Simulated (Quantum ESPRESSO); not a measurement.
# Quadrupole interaction in SiCF8 (changed cell)

```yaml
crystal:
  lattice:
    - [5.56725, 0.00000, 0.00000]
    - [0.00000, 5.56725, 0.00000]
    - [0.00000, 0.00000, 5.56725]
  atoms:
    - { symbol: C, position: [0.00000, 0.00000, 0.00000] }
    - { symbol: F, position: [0.33699, 0.66301, 0.33699] }
    - { symbol: F, position: [0.13882, 0.13882, 0.13882] }
    - { symbol: F, position: [0.66301, 0.33699, 0.33699] }
    - { symbol: F, position: [0.33699, 0.33699, 0.66301] }
    - { symbol: Si, position: [0.50000, 0.50000, 0.50000] }
    - { symbol: F, position: [0.86118, 0.13882, 0.86118] }
    - { symbol: F, position: [0.66301, 0.66301, 0.66301] }
    - { symbol: F, position: [0.13882, 0.86118, 0.86118] }
    - { symbol: F, position: [0.86118, 0.86118, 0.13882] }
```
The cell was made here from a computed Materials Project entry: one of 2 Si replaced by C, cell and atoms relaxed (PBE without dispersion, pw.x of a modified build of Quantum ESPRESSO, symmetry kept). The parent is SiF4 in I-43m; whether this form has been observed was not checked. The swapped cell is a model, not a known phase. Stability against distortions was not tested.

Computed: field gradients by a PBE PAW density (pw.x of Quantum ESPRESSO, JTH datasets) with the all-electron reconstruction of Petrilli and co-workers, 22.5 Ha, k-mesh 4×4×4 through Γ.

| site | site symmetry | Vzz (10²¹ V/m²) | η_Q | ∣C_Q∣ (MHz) |
|---|---|---|---|---|
| C (atom 1) | -43m | 0 | – | – |
| F1 (atoms 2, 4, 5, 8) | 3m | 11.74 | 0.00 | – |
| F2 (atoms 3, 7, 9, 10) | 3m | 28.91 | 0.00 | – |
| Si (atom 6) | -43m | 0 | – | – |

Convention: |Vzz| is the largest principal value, η_Q = (Vxx − Vyy)/Vzz, |C_Q| = |eQVzz/h|. Cores are frozen. Against all-electron runs on small test molecules, this scheme's |Vzz| missed by −6 to +4 % (−29 % in KF) on F. The structure is static (0 K, no zero-point motion).
